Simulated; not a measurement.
Question: GdAl2Si2 in space group P-3m1 (No. 164; Gd on 1a, Al on 2d, Si on 2d) is relaxed with PBE (plane waves, PAW). What lattice parameters of the conventional cell result?

Answer: a = 4.214 Å, c = 6.639 Å.

Question: Give the free coordinates with the occupied sites.

Answer: In one choice of origin and axes:

```tsv
atom	site	symmetry	x	y	z
Gd	1a	-3m.	0.0000	0.0000	0.0000
Al	2d	3m.	0.6667	0.3333	0.3568
Si	2d	3m.	0.3333	0.6667	0.2611
```

Question: Is it a metal or does it have a gap at this level?

Answer: No gap at this level.

The workflow started from an entry of the Crystallography Open Database (COD). Its standing as an ambient phase is unchecked. The cell was relaxed with PBE under the symmetry of its start; its stability against distortions is not shown here. Magnetic state: ferromagnetic, chosen from 4 collinear starts compared on coarse meshes (ties went to the first, and starts can fall back to one state), not a proven ground state. The 4f shell is in the valence, and the state reached may lie above the lowest one. No Hubbard U is applied. Spin–orbit coupling is left out wherever it is not named.

Potentials: the later of the program's two PAW sets.
